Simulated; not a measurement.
# Mn2B4W and its competing phases

Computed with DFT PBE, scalar-relativistic, plane waves, PAW. All cells share a 420 eV cutoff and Γ-centred k meshes spaced at most about 0.3 Å⁻¹ (about 0.25 or finer for metals, 2π included). Spin is collinear in cells that carry moments; the others ran without spin or lost their moments.

Formation energies are uncorrected and refer to the elements' standard structures at the same level.

All energies are static (0 K, no zero-point motion). These runs have no spin–orbit coupling, which can matter for W. Another magnetic order may lie lower.

The competitors are the elements and 13 reference phases of this chemical system (from databases or known types, among them B2W, B4W, B5W2, BW, BW2, Mn2B, Mn3B4, MnB), relaxed at the same level; other known phases may be missing.

The candidate was reached from: random cell.

```
Mn B W
1.0
     2.42944   -2.80413    0.00000
     2.42944    2.80413    0.00000
     0.00000    0.00000    5.08899
Mn B W
2 4 1
Direct
  0.75270 0.75270 0.50000
  0.24730 0.24730 0.50000
  0.73062 0.26937 0.30774
  0.26937 0.73062 0.30774
  0.26937 0.73062 0.69226
  0.73062 0.26937 0.69226
  0.00000 0.00000 0.00000
```

Problem. Is it stable, and against what?

Solution. Not stable. Its formation energy is 0.404 eV/atom. The lowest competing mixture at this composition is this:

```json
{"phase": "MnB", "space group": "Pnma (No. 62)", "source": "COD", "share of atoms": "0.5714", "ΔE_f (eV/atom)": "-0.489"}
{"phase": "B2W", "space group": "P6_3/mmc (No. 194)", "source": "Materials Project", "share of atoms": "0.4286", "ΔE_f (eV/atom)": "-0.338"}
```

The mixture lies at -0.424 eV/atom, and the candidate lies 0.83 eV/atom above it. The candidate matches no cell in the subsets of the Crystallography Open Database and the Materials Project at hand. A phase this far over the hull is unlikely to be made. It holds B–B pairs (shortest 1.96 Å).
